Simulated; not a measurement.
Si (diamond, Fd-3m) at seven volumes, the unnamed program at the HSE06 level (PAW), scaled uniformly. One row is withheld.

```
V (Å³/atom)  P (GPa)  gap on the k-mesh (eV)
-----------  -------  ----------------------
18.311         11.26                    0.95
18.915          6.92                    1.02
19.519             ?                       ?
20.122          0.00                    1.14
20.726         -2.73                    1.19
21.330         -5.07                    1.24
21.933         -7.07                    1.28
```

Question: Fit the shown pressures and predict the withheld one.

Answer: P = (3/2)B₀(x^(7/2) − x^(5/2))[1 + (3/4)(B′ − 4)(x − 1)] with x = (V₀/V)^(2/3). Least squares on the six rows gives V₀ = 20.123 Å³/atom, B₀ = 98.2 GPa, B′ = 4.15. At V = 19.519, x = 1.0205 and P = 3.19 GPa. The run itself gave 3.20 GPa.

Question: Do the same for the gap.

Answer: A parabola in y = ln(V/V₀) gives E_g = 1.14 + (1.8)y + (-2)y² eV; at y = -0.0305 that is 1.08 eV. The run gave 1.08 eV.

The cell was relaxed with HSE06 under the symmetry of its start.

Potentials: the later of the program's two PAW sets.
